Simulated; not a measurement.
Level: r2SCAN, no spin polarisation; 500 eV; 8×8×8 Γ-centred mesh; cold occupations (width 0.0176 eV); the program, fixed geometry.

Computed maps in the lattice plane spanned by a (left to right, 3.17 Å, 10 points from zero) and c (bottom to top, 4.47 Å, 14 points from zero), 111° apart, at height 0.700 along b. The fields are smooth PAW ones with compensation charges, not the true ones near nuclei.

Valence density. Digits on a logarithmic scale: 0 up to 0.03 e/Å³, each further digit a factor of 1.6, 9 from 1.3 e/Å³ up:
```
5556677766
5556899976
5569999986
5579999985
5689999965
6689999766
7678987677
7766666777
7766667767
7666667757
7666677777
6666667776
6666666666
6556666666
```

Question: The cell is NiB₂W₂. Which atoms lie within 0.2 Å of this plane, and where (fractions of a and c)?

Answer: W at (0.50, 0.70), B at (0.80, 0.30). The whole cell:
```
Ni W B
1.0
     0.00000    0.00000    3.16557
     3.51896   -2.26467    1.58278
     3.51896    2.26467   -1.58278
Ni W B
1 2 2
Cartesian
  0.0000 0.0000 0.0000
  4.9265 0.0000 1.5828
  2.1114 0.0000 1.5828
  3.5190 -0.9059 3.1656
  3.5190 0.9059 0.0000
```

Origin: a known structure type with other elements, at an estimated volume, so it need not be a known compound. Caveats: no spin polarisation, so a magnetic state may lie lower; the k mesh is coarse if the cell is a metal.

Cost: the run behind this (5 atoms in its input) took 95 s of wall time on one thread (processor not recorded). The program was a development build.
